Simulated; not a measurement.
SnSe:
```yaml
crystal:
  lattice:
    - [1.98540, -5.91153, 0.00000]
    - [1.98540, 5.91153, 0.00000]
    - [0.00000, 0.00000, 6.15068]
  atoms:
    - { symbol: Sn, position: [0.16626, 0.83374, 0.25000] }
    - { symbol: Sn, position: [0.83374, 0.16626, 0.75000] }
    - { symbol: Se, position: [0.82668, 0.17332, 0.25000] }
    - { symbol: Se, position: [0.17332, 0.82668, 0.75000] }
```

Relaxed with PBE. Special points in fractions of this cell's reciprocal vectors: Γ (0.000, 0.000, 0.000); Y (-0.500, 0.500, 0.000); C0 (-0.278, 0.722, 0.000); Σ0 (0.278, 0.278, 0.000); Z (0.000, 0.000, 0.500); A0 (0.278, 0.278, 0.500); E0 (-0.278, 0.722, 0.500); T (-0.500, 0.500, 0.500); S (0.000, 0.500, 0.000); R (0.000, 0.500, 0.500).

Task: List the band energies nearest the valence-band maximum at these points for PBE in a plane-wave PAW code.

Result: In eV from the valence-band maximum; about four levels below and three above (degenerate sets whole), none deeper than 8.9 eV; points with the same levels are listed once.

| k | below | above |
|---|---|---|
| Γ | -2.19 -1.97 -1.12 -1.07 | 1.91 3.32 3.44 |
| Y | -2.23 -1.15 -1.13 -0.15 | 1.08 2.58 3.35 |
| C0 | -2.98 -2.83 -1.93 -1.08 | 1.59 2.51 4.06 |
| Z | -1.68 -1.68 -1.24 -1.24 | 1.95 1.95 2.47 2.47 |
| A0 | -2.22 -2.22 -0.47 -0.47 | 1.36 1.36 2.28 2.28 |
| T | -1.73 -1.73 -0.29 -0.29 | 1.37 1.37 1.99 1.99 |
| S | -3.19 -3.09 -1.80 -1.41 | 1.89 2.03 4.06 |
| R | -2.50 -2.50 -0.49 -0.49 | 1.34 1.34 2.36 2.36 |

Space group Cmcm. This is a known high-temperature phase of the composition, computed here at zero pressure and temperature. The cell was relaxed with PBE under the symmetry of its start; its stability against distortions is not shown here. A crystal of weakly bound layers computed without a dispersion correction: the cell and the soft elastic constants depend strongly on that. Spin–orbit coupling is left out wherever it is not named.

Potentials: the later of the program's two PAW sets.
